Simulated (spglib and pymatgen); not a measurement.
## ZnF2 in P4₂/mnm

```cif
data_F4Zn2
_chemical_formula_sum 'Zn2 F4'
_space_group_name_H-M_alt 'P42/mnm'
_space_group_IT_number 136
_space_group_name_Hall '-P 4n 2n'
_cell_length_a 4.70294
_cell_length_b 4.70294
_cell_length_c 3.13289
_cell_angle_alpha 90.000
_cell_angle_beta 90.000
_cell_angle_gamma 90.000
loop_
_atom_site_label
_atom_site_type_symbol
_atom_site_symmetry_multiplicity
_atom_site_Wyckoff_symbol
_atom_site_fract_x
_atom_site_fract_y
_atom_site_fract_z
_atom_site_occupancy
Zn1 Zn 2 a 0.00000 0.00000 0.00000 1
F1 F 4 f 0.30314 0.30314 0.00000 1
```

Q: How many optical modes are there at Γ, of which symmetry, and which show in IR and Raman spectra?

A: Point group 4/mmm, 6 atoms in the primitive cell, 18 modes. Γ = A1g + A2g + B1g + B2g + Eg + 2A2u + 2B1u + 4Eu. Acoustic: A2u + Eu. IR active: A2u + 3Eu. Raman active: A1g + B1g + B2g + Eg. Silent: A2g + 2B1u. (Labels as in phonopy's character tables, standard setting.)

Coordinates from mp-1873 of the Materials Project (computed, not measured). Analysis: spglib and pymatgen, 0.01 Å.
